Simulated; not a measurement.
# InO₂ and its competing phases

Computed with DFT PBE, scalar-relativistic, plane waves, PAW. Settings: cutoff 420 eV, Γ-centred meshes spaced at most about 0.3 Å⁻¹, and about 0.25 Å⁻¹ or finer for metals (2π included), Gaussian smearing. Spin is collinear in cells that carry moments; the others ran without spin or lost their moments.

The zero of energy is the elements' standard structures at the same level (O₂ as a molecule); no fitted shifts are applied.

All energies are static (0 K, no zero-point motion). Another magnetic order may lie lower.

The competitors are the elements and 2 reference phases of this chemical system (from databases or known types: In2O3, InO2), relaxed at the same level; other known phases may be missing.

The candidate was reached from: random cell.

```
In O
1.0
     3.67912    0.00000    0.00000
    -1.83956    3.18621    0.00000
     0.00000    0.00000    4.24614
In O
1 2
Direct
  0.00000 0.00000 0.00000
  0.00000 0.00000 0.50000
  0.66667 0.33333 0.00000
```

Question: Where does it stand against these competitors?

Answer: Not stable. Its formation energy is -0.658 eV/atom. The lowest competing mixture at this composition is this:

```
 phase     space group             source  share of atoms  ΔE_f (eV/atom)
O₂ gas               -            element          0.1667           0.000
 In2O3  Ia-3 (No. 206)  Materials Project          0.8333          -1.556
```

The mixture lies at -1.297 eV/atom, and the candidate lies 0.64 eV/atom above it. The candidate matches no cell in the subsets of the Crystallography Open Database and the Materials Project at hand. Such a cell could exist only far from equilibrium. It carries parallel moments up to 0.5 μB.
